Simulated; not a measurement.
Mn5Cu and its competing phases

The calculation used DFT PBE, scalar-relativistic, plane waves, PAW. All cells share a 420 eV cutoff and Γ-centred k meshes spaced at most about 0.3 Å⁻¹ (about 0.25 or finer for metals, 2π included). Spin is collinear.

The zero of energy is the elements' standard structures at the same level; no fitted shifts are applied.

These are static total energies at zero pressure. Another magnetic order may lie lower.

The competitors are the elements and 3 reference phases of this chemical system (from databases or known types: Mn4Cu, MnCu, MnCu3), relaxed at the same level; other known phases may be missing.

The candidate was reached from: Mn and Cu ordered on fcc sites.

```yaml
crystal:
  lattice:
    - [2.58970, 0.00000, 0.00000]
    - [0.00000, 2.58970, 0.00000]
    - [0.00000, 0.00000, 10.59452]
  atoms:
    - { symbol: Mn, position: [0.00000, 0.00000, 0.67653] }
    - { symbol: Mn, position: [0.00000, 0.00000, 0.32347] }
    - { symbol: Mn, position: [0.00000, 0.00000, 0.00000] }
    - { symbol: Cu, position: [0.50000, 0.50000, 0.50000] }
    - { symbol: Mn, position: [0.50000, 0.50000, 0.16023] }
    - { symbol: Mn, position: [0.50000, 0.50000, 0.83978] }
```

Question: Into what would it decompose?

Answer: Its formation energy is 0.129 eV/atom. The lowest competing mixture at this composition is this:

```csv
phase,space group,source,share of atoms,ΔE_f (eV/atom)
Mn,-,element,0.8333,0.000
Cu,-,element,0.1667,-0.0001
```

The lowest database cell of Cu (-0.0001) lies slightly below the reference, hence the non-zero entry.

The mixture lies at 0.000 eV/atom, and the candidate lies 129 meV/atom above it. The candidate matches no cell in the subsets of the Crystallography Open Database and the Materials Project at hand. It is metastable at best. Whether it is a true minimum wasn't tested by phonons. It carries opposed, unequal moments (Mn +2.3, Cu +0.1, Mn -1.8 μB) on the magnetic atoms, averaged by element; signs in the order of the file + + + 0 − −.
